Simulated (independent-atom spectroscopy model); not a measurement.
**Na₃CuO₃: electron backscattering and penetration**

Material: Na₃CuO₃, density 3.289 g/cm³ (from a DFT-relaxed cell). Monte Carlo simulation with 6000 electron tracks, free-atom Dirac elastic cross sections and the Joy-Luo stopping power; no straggling, secondaries or channelling.

Beam tilt 70° from the normal.

```
beam (keV)  backscatter coefficient  mean exit energy / beam energy  depth holding 99 % of tracks (nm)  median deposition depth (nm)  radius holding 90 % of exits (nm)
        10                     0.49                            0.76                                700                           170                                520
        15                     0.49                            0.76                               1400                           340                               1000
        30                     0.49                            0.78                               4700                          1200                               3400
```

Run: 0.85 s of CPU time on 1 thread of Intel(R) Xeon(R) Processor @ 2.60GHz (shared host), peak memory 0.87 GiB.
